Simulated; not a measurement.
## InAgTe$_{2}$: from a starting cell to a relaxed one

The start is a generated cell, InAgTe2 placed in the chalcopyrite structure type. Cell shape, volume and atoms are optimised at zero target pressure with PBE (plane waves to 420 eV, PAW, scalar-relativistic). The first steps use a coarse 5×5×5 k-mesh.

Input geometry:
```
InAgTe2
1.0
   -3.24292     3.24292     6.39081
    3.24292    -3.24292     6.39081
    3.24292     3.24292    -6.39081
Ag In Te
2 2 4
Direct
  0.75000   0.25000   0.50000
  0.00000   0.00000   0.00000
  0.25000   0.75000   0.50000
  0.50000   0.50000   0.00000
  0.13240   0.12500   0.50740
  0.61760   0.62500   0.49260
  0.37500   0.86760   0.99260
  0.87500   0.38240   0.00740
```

**Question.** What pressure does the first self-consistent step give?

**Answer.** +2.2 GPa (positive: the cell is compressed).

**Question.** How much energy is released per atom?

**Answer.** 0.02 eV/atom.

**Question.** How does the volume per atom move from start to end?

**Answer.** +4.4 %, from 33.60 to 35.07 Å³/atom.

**Question.** How do the shortest distances between atoms change?

**Answer.** The closest pairs of elements (up to four, under 3.6 Å), start → end: In–Te 2.77 → 2.86 Å; Ag–Te 2.82 → 2.81 Å.

**Question.** What band gap does the relaxed structure have at this level?

**Answer.** 0.05 eV, direct at Γ (no spin-orbit coupling).

**Question.** What does it relax into? Give the structure.

**Answer.** 
Space group I-42d (No. 122); a = b = 6.569 Å, c = 13.003 Å, α = β = γ = 90.00°

```csv
atom,site,symmetry,x,y,z
Ag,4a,-4..,0.0000,0.0000,0.0000
In,4b,-4..,0.0000,0.0000,0.5000
Te,8d,.2.,0.2500,0.2556,0.3750
```
(The calculation used a cell of 8 atoms; values per cell refer to that cell.)

The space group stays I-42d (No. 122) (the run could not lower it); the end is chalcopyrite type, with 8 atoms in the primitive cell. Final values are on a 7×7×7 k-mesh of the relaxed cell. No spin polarisation in the result. Spin-orbit coupling is missing; with elements this heavy it can move band edges by tenths of an eV or more.

The run could not lose the symmetry of its start; a randomly shaken copy of 8 atoms returns to this structure.
